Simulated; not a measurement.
MoS2:
```
MoS2
1.0
    1.57655     0.91022     5.99814
   -1.57655     0.91022     5.99814
    0.00000    -1.82044     5.99814
Mo S
1 2
Direct
  0.99976   0.99976   0.99976
  0.42002   0.42002   0.42002
  0.24624   0.24624   0.24624
```

Relaxed with PBE+D3(BJ). Special points in fractions of this cell's reciprocal vectors: Γ (0.000, 0.000, 0.000); T (0.500, 0.500, 0.500); H2 (0.818, 0.182, 0.500); H0 (0.500, -0.182, 0.182); L (0.500, 0.000, 0.000); S0 (0.341, -0.341, 0.000); S2 (0.659, 0.000, 0.341); F (0.500, 0.000, 0.500).

List the band energies nearest the valence-band maximum at these points for plane-wave PAW PBE+D3(BJ).

In eV from the valence-band maximum; about four levels below and three above (degenerate sets whole), none deeper than 8.9 eV; points with the same levels are listed once.

```json
[
 {"k": "Γ", "below": "-2.30 -2.30 -1.36 -1.09", "above": "1.94 1.94 2.36 2.36"},
 {"k": "T", "below": "-3.41 -3.41 -2.25 -2.25 0.00", "above": "2.08 2.08 2.17 2.17"},
 {"k": "H2", "below": "-4.46 -3.91 -2.88 -0.82", "above": "1.01 2.13 2.94"},
 {"k": "L", "below": "-4.05 -2.41 -1.61 -1.57", "above": "1.58 1.94 3.27"},
 {"k": "S0", "below": "-4.47 -3.79 -2.96 -0.80", "above": "0.98 2.14 2.91"},
 {"k": "F", "below": "-3.93 -3.11 -1.89 -1.37", "above": "1.52 2.10 2.90"}
]
```

Space group R3m. The cell was relaxed with PBE+D3(BJ) under the symmetry of its start; of distortions, only those at the zone centre were tested. The run is not spin-polarised. Spin–orbit coupling is left out wherever it is not named.

Potentials: the later of the program's two PAW sets.
